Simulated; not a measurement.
MgSe:
```cif
data_Mg4Se4
_chemical_formula_sum 'Mg4 Se4'
_space_group_name_H-M_alt 'Fm-3m'
_space_group_IT_number 225
_space_group_name_Hall '-F 4 2 3'
_cell_length_a 5.50822
_cell_length_b 5.50822
_cell_length_c 5.50822
_cell_angle_alpha 90.000
_cell_angle_beta 90.000
_cell_angle_gamma 90.000
loop_
_atom_site_label
_atom_site_type_symbol
_atom_site_symmetry_multiplicity
_atom_site_Wyckoff_symbol
_atom_site_fract_x
_atom_site_fract_y
_atom_site_fract_z
_atom_site_occupancy
Mg1 Mg 4 b 0.50000 0.50000 0.50000 1
Se1 Se 4 a 0.00000 0.00000 0.00000 1
```
(The calculation used a cell of 2 atoms; values per cell refer to that cell.)

Relaxed with PBE. The unnamed program at the PBE level (PAW) gives a gap of 1.77 eV.

Task: What gap does HSE06 give on the same cell (PAW)?

Result: 2.62 eV, 0.85 eV more. The hybrid was solved on a coarser mesh and at special points; its gap is the smallest among all of these.

```tsv
k	v1 PBE	c1 PBE	v1 HSE06	c1 HSE06
Γ	0.00	2.40	___	___
X	-1.71	1.77	-1.87	2.62
L	-0.55	3.80	___	___
W	-2.46	4.43	___	___
K	-1.37	3.02	___	___
```

Task: Top valence (v1) and lowest conduction level (c1) in eV from each method's valence maximum (which need not be a listed point): supply the withheld HSE06 values.

Result: 
- K, v1 HSE06: -1.49
- K, c1 HSE06: 3.90
- W, v1 HSE06: -2.61
- W, c1 HSE06: 5.41
- L, v1 HSE06: -0.60
- L, c1 HSE06: 4.69
- Γ, v1 HSE06: 0.00
- Γ, c1 HSE06: 3.39

Cost on shared cores: the PBE run (SCF on a 9×9×9 mesh, then bands and DOS) about 5 core-seconds (a rough figure), the HSE06 run (SCF on 6×6×6, then a few points) roughly 30 core-seconds; the tasks are unlike.

Symmetry was held in the PBE relaxation. The volume moved by -28 % from the start of the relaxation. Scalar-relativistic: spin–orbit coupling is off unless named, which matters more the heavier the elements.

Potentials: the later of the program's two PAW sets.
